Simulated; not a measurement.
**GdSc2F3: balancing the decomposition**

Method: DFT PBE, scalar-relativistic, plane waves, PAW. All cells share a 420 eV cutoff and Γ-centred k meshes spaced at most about 0.3 Å⁻¹ (about 0.25 or finer for metals, 2π included). Spin is collinear in cells that carry moments; the others ran without spin or lost their moments.

Formation energies are uncorrected and refer to the elements' standard structures at the same level (F₂ as a molecule).

These are static total energies at zero pressure. In such compounds of Gd a zero gap at this level may well be an artefact, since no Hubbard U is applied. Another magnetic order may lie lower.

A trial structure of GdSc2F3 (reached from: random cell; relaxed: space group P6/mmm (No. 191), a = 6.037 Å, c = 4.216 Å) has a formation energy of -2.250 eV/atom. At its composition the lowest mixture among the elements and 2 reference phases computed alike (others may be missing) consists of these:

```csv
phase,source,ΔE_f (eV/atom)
Gd (solid),element,0.000
Sc (solid),element,0.000
ScF3 (Pm-3m),Materials Project,-3.968
```

Question: Write the balanced decomposition and find its energy per atom, per formula unit and per mole of formula units.

Answer: Balancing Gd, Sc and F gives GdSc2F3 → Gd + Sc + ScF3. The left side holds 6 atoms, and the products take 1/6 (Gd), 1/6 (Sc) and 4/6 (ScF3) of them. The mixture therefore lies at 1/6 × (0.000) + 1/6 × (0.000) + 4/6 × (-3.968) = -2.645 eV/atom. The reaction energy is -2.645 − (-2.250) = -0.395 eV/atom. Times 6 atoms that is -2.370 eV per GdSc2F3, and times 96.485 it is -229 kJ per mole of GdSc2F3. Decomposition is downhill, so the trial structure is unstable against this mixture.
